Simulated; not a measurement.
## zincblende-structured AcSb: what the numbers say

The computed numbers are results of r²SCAN, scalar-relativistic (no spin polarisation) in a plane-wave PAW code at 600 eV, Γ-centred 6×6×6 mesh, 0.05 eV Gaussian smearing; PAW files: the program's generated set soft_2.

This is a trial structure made by placing the elements on a prototype's sites, so it needn't be the stable form.

The relaxed structure (symmetry read at 0.01 Å). It takes space group F-43m (No. 216, cubic). The conventional cell has a = 7.522 Å, b = 7.522 Å, c = 7.522 Å, α = 90.00°, β = 90.00°, γ = 90.00°. Around Ac (site symmetry -43m) lie 4 Sb at 3.26 Å. Sb (site symmetry -43m) has 4 Ac at 3.26 Å as nearest neighbours. (Neighbours are counted to 15 % beyond the shortest distance.)

Results at this level of theory:

| Quantity | Value |
| --- | --- |
| Volume | 53.20 Å³/atom |
| Band gap | 1.60 eV |
| Smallest direct gap | 1.60 eV |
| Bader charges | Ac 1.77; Sb -1.77 e |
| f electrons (orthogonalised atomic orbitals) | Ac 0.30 |
| Formation energy from the elements (0 K, uncorrected) | -0.98 eV/atom |
| Bulk modulus (Birch–Murnaghan) | 32 GPa |
| Pressure derivative B0′ | 3.9 |
| Shear modulus (Hill) | 2.9 GPa |
| Young's modulus | 8.3 GPa |
| Poisson's ratio | 0.46 |
| Elastically stable | barely (least eigenvalue 2.5 GPa), so the shear moduli are uncertain |

Formal charges Ac³⁺, Sb³⁻ balance and leave closed shells on every ion, so a band insulator is expected, and the gap is 1.60 eV.

Question: What kind of gap is it?

Answer: It is direct, 1.60 eV. Within 0.6 eV of the edges the projected states are 68 % Sb 5p at the top of the valence band and 85 % Ac 6d at the bottom of the conduction band. The valence edge mixes anion p with metal states, so the bond is partly covalent and the gap isn't a plain transfer from Sb to Ac.

Question: How ionic is it?

Answer: Bader charges against formal ones: Ac +1.77 (+3), Sb −1.77 (−3). The cations give up 59 % of the formal charge; Bader charges stay under formal ones because the anions' density reaches into the cations' basins, the more so the higher the formal charge and the softer the anion.

Question: How stiff is it, in energy terms?

Answer: B0·V0 = 32.0 GPa × 53.20 Å³ = 10.63 eV/atom sets the scale: near the minimum ΔE ≈ ½ B0 V0 x², with x = V/V0 − 1, and a pressure of 0.3 GPa squeezes the volume by about 1 %. At the ends of the curve: x = −4.0 % predicts 8.5 meV/atom and the run gives 9.1; x = +7.0 % predicts 26.0 meV/atom and the run gives 23.3. The curve is steeper than the parabola on the compressed side and flatter on the expanded side: the bulk modulus rises with pressure.

Question: Which Debye temperature follows from the elastic moduli?

Answer: K = 32 GPa and G = 2.9 GPa (Hill). With a density of 5.443 g/cm³ (mean mass 174.4 u, 53.20 Å³/atom), K = 32.0 and G = 2.86 GPa from the unrounded constants, v_l = √((K + 4G/3)/ρ) = 2570 m/s and v_t = √(G/ρ) = 720 m/s. The mean [(1/v_l³ + 2/v_t³)/3]^(−1/3) is 830 m/s, and θ_D = (ħ/k_B)(6π²/V)^(1/3) v_m ≈ 65 K, with V the volume an atom.

Kohn–Sham gaps of semilocal functionals lie under measured ones, often by a third or more. For elements this heavy, spin–orbit coupling would shift levels and gaps; it isn't included here.

Wall-clock times with 2 atoms in the input, where recorded: r2SCAN single point (6 runs), 7.7 to 42 s each; r2SCAN elastic-constant run, 2.3 min. They ran on 2 threads of Arm Neoverse V1. Launch command: `dft run input.yaml --threads 2 --pin off --max-ram 3072MiB --backend cpu --events-out ev --progress --plain --runs-dir out`. Each time covers all that its run computed. The hosts were shared, so the times are rough. The program was a development build.
